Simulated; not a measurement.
An input:

Input:
```yaml
crystal:
  lattice:
    - [3.4249866933, 0.0, 0.0]
    - [-1.7124933467, 2.966125484, 0.0]
    - [0.0, 0.0, 5.4160135069]
  atoms:
    - { symbol: Lu, position: [0.3333333333, 0.6666666667, 0.9946843379] }
    - { symbol: N, position: [0.3333333333, 0.6666666667, 0.4134100049] }
    - { symbol: Al, position: [0.6666666667, 0.3333333333, 0.5078553319] }
    - { symbol: N, position: [0.6666666667, 0.3333333333, 0.8540503252] }
kpoints:
  mp_grid: { grid: [9, 9, 5] }
basis: { xc_grid: 2 }
hamiltonian:
  xc: pbe
  pseudopotentials: { paw: { folder: ./paw }, kind: paw }
scf:
  occupations: { method: gaussian, width: 0.01 }
relax:
  f_tol: 0.01
  max_steps: 60
  cell: { stress_tol: 0.015 }
output: { eigenvalues: true }
```

Q: How many symmetry operations and irreducible k-points will the run report?

A: 6 operations, 50 of 405 k-points.

Q: With a cutoff of 420 eV, how many plane waves at Γ?

A: 1087.

It took very roughly 11 core-seconds on shared server cores.

Space group P3m1. The start of the workflow was typed in or built on a structure type; neither database checked (COD, Materials Project) lists it. Its standing as an ambient phase is unchecked. The cell was relaxed with PBE under the symmetry of its start; whether a distortion lowers the energy is not shown. Spin–orbit coupling is left out wherever it is not named.

Potentials: the earlier of the program's two PAW sets.

The program is a plane-wave DFT code.
